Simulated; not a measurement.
One crystal and one scan (energy against volume) at two levels, PBE (plane waves to 420 eV, PAW, scalar-relativistic) and r2SCAN (plane waves to 500 eV, PAW, scalar-relativistic), each from its own relaxed cell and on its own mesh. The cell shown is that of PBE.

NbAs (NbAs type, space group I4_1md)

```
CELL_PARAMETERS angstrom
     -1.73679     1.73679     5.87436
      1.73679    -1.73679     5.87436
      1.73679     1.73679    -5.87436
ATOMIC_POSITIONS crystal
  Nb 0.99889 0.99889 0.00000
  Nb 0.74889 0.24889 0.50000
  As 0.41711 0.41711 0.00000
  As 0.16711 0.66711 0.50000
```

The volume is varied about the relaxed value V₀ at fixed cell shape. The atoms relax within the cell's symmetry.

The energy includes the smearing's −TS. NbAs is run without spin polarisation. NbAs was relaxed with its symmetry unable to fall. Relaxed NbAs has the space group of a phase filed in the COD or a table of measured cells, and wasn't matched to it further. With the shape held, the modulus is that of even scaling; a crystal free to change shape is softer. Percentages come from the unrounded values. Both scans cover V/V₀ from 0.840 to 1.160.

Results of PBE:

| Item | Value |
|---|---|
| Lattice constant a (Å) | 3.474 |
| Relaxed volume (Å³/atom) | 17.72 |
| Pressure at the smallest volume (GPa) | 41.8 |
| Energy cost of the largest compression (meV/atom) | 316 |
| Energy cost of the largest expansion (meV/atom) | 176 |
| Bulk modulus at fixed cell shape B₀ (third-order Birch-Murnaghan fit) (GPa) | 162.9 |
| Pressure for 5 % compression (fit) (GPa) | 9.4 |

Task: Estimate the r2SCAN values.

Result: 
| quantity | r2SCAN | PBE − r2SCAN |
|---|---|---|
| Lattice constant a (Å) | 3.458 | +0.016 (+0.4 %) |
| Relaxed volume (Å³/atom) | 17.59 | +0.13 (+0.8 %) |
| Pressure at the smallest volume (GPa) | 43.9 | -2.1 (-4.8 %) |
| Energy cost of the largest compression (meV/atom) | 330 | -14 (-4.2 %) |
| Energy cost of the largest expansion (meV/atom) | 186 | -10 (-5 %) |
| Bulk modulus at fixed cell shape B₀ (third-order Birch-Murnaghan fit) (GPa) | 172.3 | -9.4 (-5.4 %) |
| Pressure for 5 % compression (fit) (GPa) | 9.9 | -0.5 (-5 %) |

PBE gives the higher value for: lattice constant a; relaxed volume. PBE gives the lower value for: pressure at the smallest volume; energy cost of the largest compression; energy cost of the largest expansion; bulk modulus at fixed cell shape B₀; pressure for 5 % compression. (PBE) At this level the bands of NbAs touch or barely overlap. (r2SCAN) At this level the bands of NbAs touch or barely overlap. Neither level is exact: the differences show how much the result hangs on the functional.

(Under strain, the slope of the energy per volume gives the stress and its curvature an elastic modulus.)
